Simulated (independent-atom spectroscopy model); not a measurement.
## X-ray reflectivity of WS₂ / Be / InP / Si

Simulated: specular X-ray reflectivity by Parratt recursion with Névot-Croce roughness and Henke factors; no beam divergence or background; θ is the grazing angle of incidence, not 2θ. Photon energy 6930.3 eV; layers from the top.

```csv
layer,density (g/cm³),thickness (nm),roughness of its top (nm)
WS₂,7.07,40.5,0.6
Be,1.64,22.2,0.45
InP,4.19,16.8,0.4
Si,2.33,substrate,0.34
```

```tsv
θ (°)	log₁₀ R
0.06	-0.01
0.07	-0.01
0.08	-0.02
0.09	-0.02
0.1	-0.02
0.11	-0.02
0.12	-0.02
0.13	-0.03
0.14	-0.03
0.15	-0.03
0.16	-0.03
0.17	-0.03
0.18	-0.04
0.19	-0.04
0.2	-0.04
0.21	-0.05
0.22	-0.05
0.23	-0.05
0.24	-0.05
0.25	-0.06
0.26	-0.06
0.27	-0.07
0.28	-0.07
0.29	-0.08
0.3	-0.08
0.31	-0.09
0.32	-0.09
0.33	-0.10
0.34	-0.11
0.35	-0.12
0.36	-0.14
0.37	-0.16
0.38	-0.18
0.39	-0.22
0.4	-0.28
0.41	-0.39
0.42	-0.54
0.43	-0.64
0.44	-0.66
0.45	-0.72
0.46	-0.88
0.47	-1.11
0.48	-1.22
0.49	-1.14
0.5	-1.09
0.51	-1.13
0.52	-1.20
0.53	-1.25
0.54	-1.33
0.55	-1.53
0.56	-1.89
0.57	-1.97
0.58	-1.59
0.59	-1.35
0.6	-1.29
0.61	-1.37
0.62	-1.59
0.63	-1.96
0.64	-2.37
0.65	-2.32
```

The reflectivity stays below one half from 0.41° on. Away from its ends the grid shows 3 minima deeper than 0.02 in log₁₀ R, and log₁₀ R is -2.3 at 0.65°.
